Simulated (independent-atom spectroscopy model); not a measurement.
X-ray reflectivity of GaP / TiN / MgO

Calculated: specular X-ray reflectivity by Parratt recursion with Névot-Croce roughness and Henke factors; no beam divergence or background; θ is the grazing angle of incidence, not 2θ. Photon energy 10000 eV; layers from the top.

```
layer  density (g/cm³)  thickness (nm)  roughness of its top (nm)
  GaP             3.97            32.8                       0.22
  TiN             4.67            30.9                       0.78
  MgO             3.58       substrate                       0.88
```

(θ (°), log₁₀ R): (0.060, 0.00), (0.070, -0.01), (0.080, -0.01), (0.090, -0.01), (0.100, -0.01), (0.110, -0.01), (0.120, -0.01), (0.130, -0.01), (0.140, -0.01), (0.150, -0.02), (0.160, -0.02), (0.170, -0.02), (0.180, -0.03), (0.190, -0.03), (0.200, -0.04), (0.210, -0.06), (0.220, -0.14), (0.230, -1.69), (0.240, -0.29), (0.250, -0.39), (0.260, -1.24), (0.270, -1.57), (0.280, -1.80), (0.290, -1.36), (0.300, -1.08), (0.310, -1.19), (0.320, -1.58), (0.330, -1.87), (0.340, -1.87), (0.350, -2.11), (0.360, -2.36), (0.370, -1.95), (0.380, -1.71), (0.390, -1.74), (0.400, -1.96), (0.410, -2.26), (0.420, -2.33), (0.430, -2.34), (0.440, -2.54), (0.450, -2.77)

The reflectivity stays below one half from 0.25° on. Away from its ends the grid shows 3 minima deeper than 0.02 in log₁₀ R, and log₁₀ R is -2.8 at 0.45°.
